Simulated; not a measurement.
PbO-type AcN

The computed numbers are results of PBE, scalar-relativistic (no spin polarisation) in a plane-wave PAW code at 600 eV, 6×6×6 k-mesh, Gaussian smearing of 0.05 eV; PAW files: the program's generated set soft_2.

```
CELL_PARAMETERS angstrom
4.61892 0.00000 0.00000
0.00000 4.61892 0.00000
0.00000 0.00000 3.99221
ATOMIC_POSITIONS crystal
Ac 0.50000 0.00000 0.25839
Ac 0.00000 0.50000 0.74161
N 0.00000 0.00000 0.00000
N 0.50000 0.50000 0.00000
```

The structure was built from a prototype; whether the compound forms in it isn't claimed.

The run above is the reference. The same cell was run again with other input settings; several of them aren't fit for production, so the rows show the settings' effect and aren't properties of the material.

```tsv
keys changed	outcome	ΔE (meV/atom)	P (GPa)	gap on the mesh (eV)	cell moment (μB)	largest force component (eV/Å)	SCF iterations	rough core-seconds	new warnings
none (reference)	converged	0.0	0.0	0.84	–	0.000	–	–	–
basis.ecutwfc: 600 → "14.7 Ry"	converged	39379.4	-10.3	0.38	–	0.725	9	2.9	cutoff below recommended
crystal.symmetry: {"detect": false}; basis.ecutwfc: 600 → "700 eV"; kpoints.mp_grid.shift: [0.5, 0.5, 0.5]	converged	-0.6	0.0	1.40	–	0.001	8	50	–
hamiltonian.dispersion: "d3bjatm"	converged	–	-5.6	0.84	–	0.017	7	16	–
scf.n_extra_bands: 8	converged	0.0	0.0	0.84	–	0.000	7	12	–
scf.occupations.width: 0.05 → null; scf.occupations.method: "gaussian" → "tetrahedron_uncorrected"; scf.mixing.algorithm: "anderson"; scf.mixing.beta: 0.2	converged	0.0	0.0	0.84	–	0.000	11	17	band table not solved further
```

These changes also left energy (to 0.1 meV/atom), pressure, gap, moment and forces as in the reference: scf.lower_state_search: "standard".

ΔE is the energy with the smearing extrapolated to zero. It is left out where the change alters the Hamiltonian or the spin treatment. The varied runs start from atomic densities (corrected by the program's trained start where that serves), with the default search for lower states unless a row changes it.

Task: What happens with these changes: scf.mixing.algorithm: "broyden"; scf.mixing.beta: 0.9; scf.mixing.ndim: 16; basis.ecutwfc: 600 → "25.7 Ry"?

Result: outcome converged, ΔE (meV/atom) 349.6, P (GPa) -0.2, gap on the mesh (eV) 0.82, largest force component (eV/Å) 0.097, SCF iterations 8, rough core-seconds 6, new warnings cutoff below recommended.

Task: What happens with these changes: hamiltonian.hubbard: {"sites": [{"species": "Ac", "l": "f", "u_eff": 4.0}], "double_counting": "fll"}?

Result: outcome converged, P (GPa) 4.2, gap on the mesh (eV) 0.71, largest force component (eV/Å) 0.130, SCF iterations 8, rough core-seconds 15.

The pair part of a dispersion correction pulls inward (a three-body part mostly pushes out), and in metals and ionic crystals with large ions it often overbinds.

1 further run (cut off, refused for memory, with changed atoms or starts, or in doubt) is left out.

Of the reference: Semilocal functionals underestimate band gaps, commonly by a third or more. These numbers lack spin–orbit coupling.

Hardware used for the timed runs behind this: 2 threads of Arm Neoverse V1. The hosts were shared with other jobs. The program was a development build.
